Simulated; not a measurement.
(CH3)3SiOH on a (100) slab of Na (Im-3m (No. 229)), 4 planes, outer planes Na (top) and Na (bottom), 1 a cell of 66.5 Å², relaxed and still whole (its atoms last):

```xyz
31
Lattice="8.1559 0.0000 0.0000 0.0000 8.1559 0.0000 0.0000 0.0000 28.4589" Properties=species:S:1:pos:R:3 pbc="T T T"
Na    2.0390    6.1169    8.0000
Na    2.0390    2.0390    8.0000
Na    6.1169    6.1169    8.0000
Na    6.1169    2.0390    8.0000
Na    4.0779    4.0779   10.0390
Na    4.0779    0.0000   10.0390
Na    0.0000    4.0779   10.0390
Na    0.0000    0.0000   10.0390
Na    6.1147    2.0256   12.2133
Na    6.1124    6.1310   12.2362
Na    2.0376    2.0723   12.1055
Na    2.0413    6.0647   12.1326
Na    0.0746    0.0507   14.4132
Na    0.0331    4.0459   14.4020
Na    3.9774    0.0577   14.4034
Na    4.0498    4.0453   14.4067
C     1.4373    1.0986   17.9200
Si    2.0579   -0.6184   17.5105
C     3.8369   -0.8386   18.0624
C     0.9672   -1.9530   18.2460
O     1.9852   -0.7003   15.8071
H     1.5169    1.2946   18.9997
H     0.3840    1.2279   17.6311
H     2.0235    1.8646   17.3908
H     4.2377   -1.8079   17.7316
H     3.9142   -0.7961   19.1595
H     4.4861   -0.0509   17.6514
H     1.3210   -2.9547   17.9608
H     0.9672   -1.8949   19.3451
H    -0.0716   -1.8540   17.8997
H     2.0495   -1.6194   15.4350
```

All numbers below come from an electronic-structure code, DFT PBE+D3(BJ), scalar-relativistic, plane waves, PAW. Plane waves to 420 eV, a k mesh through Γ of 3×3×1 on the computed 31-atom cell and Gaussian smearing (0.10 eV); no spin polarisation. A dipole correction removes the field between periodic images along c.

It binds with 0.70 eV a molecule against the clean slab and the free molecule (no zero-point or thermal terms); its shortest contact is O–Na 2.48 Å. Take first-order desorption with no barrier to adsorption, no reaction on the face and an assumed prefactor of 10^13 s⁻¹.

Q: How long does a molecule stay at 300 K?

A: τ = ν⁻¹·exp(E/k_BT) with k_BT = 0.0259 eV: E/k_BT = 27.1, so τ ≈ 6×10^-2 s. At about one hit a site a second (10⁻⁶ mbar) the coverage is near τ × 1 s⁻¹, so a layer needs roughly 2×10^-5 mbar.

Q: Where does its peak lie in a desorption experiment heated at 1 K/s?

A: The peak obeys E/(k_B·T_p²) = (ν/β)·exp(−E/k_BT_p). Solving gives T_p ≈ 254 K (E/k_BT_p = 32.0). An error of 0.1 eV in E moves it by about 36 K, and larger molecules have larger prefactors, which lowers it.

Q: Is this physisorption or chemisorption?

A: The tightest contact, O–Na 2.48 Å, is 1.07 times the sum of covalent radii, and deformation and lateral interaction add up to +0.01 eV. This is chemisorption.

The molecule may also break up before it leaves, which wasn't tried.

Spin polarisation was left out, and a magnetic state may lie lower.

Wall times, where recorded: PBE+D3(BJ) cell relaxation, 1.2 s; PBE+D3(BJ) single point (3 runs, 15 to 31 atoms), 8.3 to 21 s each; PBE+D3(BJ) relaxation (5 runs, 15 to 31 atoms), 25 s to 25 min each. They ran on 4 threads of various Arm Neoverse and Intel Xeon processors. Launch command of the longest: `dft run input.yaml --threads 4 --pin off --max-ram 12288MiB --backend cpu --events-out ev --progress --plain --runs-dir out`. Each time covers all that its run computed. The hosts were shared, and the program was a development build.
